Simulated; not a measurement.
AlN (rock salt, the high-pressure phase, at zero pressure)

```
CELL_PARAMETERS angstrom
      0.00000     2.02262     2.02262
      2.02262     0.00000     2.02262
      2.02262     2.02262     0.00000
ATOMIC_POSITIONS crystal
  Al 0.50000 0.50000 0.50000
  N  0.00000 0.00000 0.00000
```

The slice is a {100} plane (indices of the conventional cell) through the point (0.500, 0.500, 0.500) (fractional), spanned by u = [100] and v = [0 1 -1] in vectors of this cell: u (2.86 Å) and v (2.86 Å, at 90° to u). It covers one period; positions are fractions (u, v).

Level of theory: PBEsol (plane waves to 420 eV, PAW, scalar-relativistic). k mesh 14×14×14. Inside the PAW spheres the values are not all-electron values, and peaks at nuclei hang on which shells count as valence. Rock-salt AlN forms under high pressure; the measured ambient cells at hand have space group No. 186 or 216. AlN was relaxed with its symmetry unable to fall. The relaxation of AlN began in Pnma and ended in this group.

Problem. The ELF has a maximum in the middle third of the Al–N line. Where, and how high?

Solution. 0.84, 1.3 Å from Al.

Problem. What is the valence density on the shortest Al–N line in this plane (2.02 Å), at its midpoint?

Solution. 0.52 e/Å³.

Problem. What is the ELF at the midpoint of the shortest Al–N line in this plane (2.02 Å)?

Solution. 0.80.

Problem. Predict the map of the electron localisation function (ELF) on the slice.

Solution. 
```
|xxx  .:::::::::.  xx|
|xx  .-=++===++=-.  x|
|   .=*#########*=.  |
|  .=#%@@@%%%@@@%#=. |
| .-*%@@@@@@@@@@@%*-.|
|.:=#@@@@@@@@@@@@@#=:|
|::+#@@@@@%#%@@@@@#+:|
|::+#@@@@#xxx#@@@@#+:|
|::=#%@@%xxxxx%@@%#=:|
|::=#%@@#xxxxx#@@%#=:|
|::=#%@@%xxxxx%@@%#=:|
|::+#@@@@#xxx#@@@@#+:|
|::+#@@@@@%#%@@@@@#+:|
|.:=#@@@@@@@@@@@@@#=:|
| .-*%@@@@@@@@@@@%*-.|
|  .=#%@@@%%%@@@%#=. |
|   .=*#########*=.  |
|xx  .-=++===++=-.  x|
|xxx  .:::::::::.  xx|
|xxx   .:::::::.   xx|
```
Scale: ten equal steps from 0.01 (start of ' ') to 0.84 (end of '@'), in the order ' .:-=+*#%@'. Values: electron localisation function (ELF). The map has 20 points along u (one character each, u = 0 at the left) and 20 along v (v = 0 in the bottom row). Points within 0.4 Å of a nucleus are blanked (x), as the pseudised field means little there.
